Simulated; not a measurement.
# Sensitivity of the gradients in Ba6LiNb2IrCl2O12 to the input

Cell: a computed structure from the Materials Project (it need not be an observed phase), taken as it stands.

```cif
data_structure
_symmetry_space_group_name_H-M 'P 1'
_symmetry_Int_Tables_number 1
_cell_length_a 6.0018
_cell_length_b 6.0335
_cell_length_c 15.4067
_cell_angle_alpha 94.198
_cell_angle_beta 90.015
_cell_angle_gamma 119.775
_cell_volume 482.52
loop_
_atom_site_label
_atom_site_type_symbol
_atom_site_fract_x
_atom_site_fract_y
_atom_site_fract_z
_atom_site_occupancy
Ba1 Ba 0.68946 0.37986 0.63323 1
Ba2 Ba 0.65223 0.30562 0.21797 1
Ba3 Ba 0.33161 0.66440 0.36320 1
Ba4 Ba 0.30348 0.60796 0.09400 1
Ba5 Ba 0.62151 0.24400 0.96552 1
Ba6 Ba 0.37124 0.74241 0.77693 1
Li7 Li 0.79457 0.58793 0.82647 1
Nb8 Nb 0.97635 0.95350 0.18405 1
Nb9 Nb 0.05029 0.10105 0.81610 1
Ir10 Ir 0.98041 0.96086 0.99875 1
Cl11 Cl 0.34241 0.68562 0.57355 1
Cl12 Cl 0.66358 0.32831 0.42518 1
O13 O 0.81027 0.09333 0.09328 1
O14 O 0.65455 0.79241 0.24227 1
O15 O 0.89700 0.29274 0.77323 1
O16 O 0.13050 0.78554 0.24203 1
O17 O 0.14622 0.28630 0.24697 1
O18 O 0.14475 0.85960 0.89484 1
O19 O 0.89937 0.80064 0.73015 1
O20 O 0.71539 0.86105 0.89479 1
O21 O 0.14895 0.29606 0.93653 1
O22 O 0.28251 0.08997 0.09323 1
O23 O 0.39492 0.29094 0.77291 1
O24 O 0.82134 0.64615 0.07981 1
```

Sites (sets of like atoms) are named by element and the number of their first atom in this list.

Reference run. All values are calculated (DFT, PBE, plane waves and PAW, scalar-relativistic, 420 eV cutoff, Γ-centred 5×5×2 k-points, Fermi–Dirac smearing 0.02 eV), not measured.

Problem. The input is changed as follows: `hamiltonian.hubbard`: not typed → {sites: [{species: Nb, l: d, u_eff: 1.0}], double_counting: fll}; `kpoints.mp_grid.shift`: not typed → [0.5, 0.5, 0.5]. What happens to V_zz (10²¹ V/m²) and η?

Solution. 

```json
{"site": "Ba5", "atom": "5", "V_zz reference": "14.36", "η reference": "0.30", "V_zz changed": "14.34", "η changed": "0.31"}
{"site": "Ba6", "atom": "6", "V_zz reference": "8.92", "η reference": "0.26", "V_zz changed": "8.96", "η changed": "0.25"}
{"site": "Nb8", "atom": "8", "V_zz reference": "2.75", "η reference": "0.69", "V_zz changed": "2.80", "η changed": "0.69"}
{"site": "Nb9", "atom": "9", "V_zz reference": "-5.63", "η reference": "0.32", "V_zz changed": "-5.67", "η changed": "0.33"}
{"site": "Ir", "atom": "10", "V_zz reference": "8.12", "η reference": "0.18", "V_zz changed": "8.22", "η changed": "0.18"}
{"site": "Cl11", "atom": "11", "V_zz reference": "0.69", "η reference": "0.32", "V_zz changed": "0.69", "η changed": "0.31"}
{"site": "Cl12", "atom": "12", "V_zz reference": "0.76", "η reference": "0.87", "V_zz changed": "0.76", "η changed": "0.87"}
{"site": "O14", "atom": "14", "V_zz reference": "-1.89", "η reference": "0.95", "V_zz changed": "-1.80", "η changed": "0.97"}
{"site": "O15", "atom": "15", "V_zz reference": "1.42", "η reference": "0.74", "V_zz changed": "1.37", "η changed": "0.66"}
{"site": "O17", "atom": "17", "V_zz reference": "-2.04", "η reference": "0.82", "V_zz changed": "-1.94", "η changed": "0.85"}
{"site": "O21", "atom": "21", "V_zz reference": "7.69", "η reference": "0.22", "V_zz changed": "7.69", "η changed": "0.24"}
{"site": "O23", "atom": "23", "V_zz reference": "1.45", "η reference": "0.74", "V_zz changed": "1.40", "η changed": "0.66"}
```

The largest change of V_zz is on O17, from -2.04 to -1.94. In per cent, |V_zz| changes by 0 on Ba, +1 to +2 on Nb, +1 on Ir, 0 on Cl, -5 to 0 on O (all sites that start above 0.5). The table leaves out 12 of the 24 sites, with |V_zz| up to 16.30; their tensors move by 0.14 at most along any direction. The statements above cover all sites. SCF iterations: 11 and 14. New warnings: xc potential rough in thin density.

On the reference run: The largest force is 0.5 eV/Å, so the atoms aren't at the calculated equilibrium and relaxing them would move these values. Spin–orbit coupling is left out, which by the program's warning shifts gradients at and beside heavy atoms such as Ir by some per cent, and by up to a factor of two. With these PAW files V_zz is typically within 2 to 3 % of all-electron values, but misses above 10 % occur on Li.

Of two timed runs behind this (inputs of 24 atoms), the shorter needed 7.5 min of wall time and the longer 7.8 min, on 2 threads of Intel Xeon at 2.5 GHz (Skylake/Cascade Lake). Launch command: `dft run input.yaml --threads 2 --pin off --max-ram 5120MiB --backend cpu --events-out ev --progress --plain --runs-dir out`. The hosts were shared, and the program was a development build.
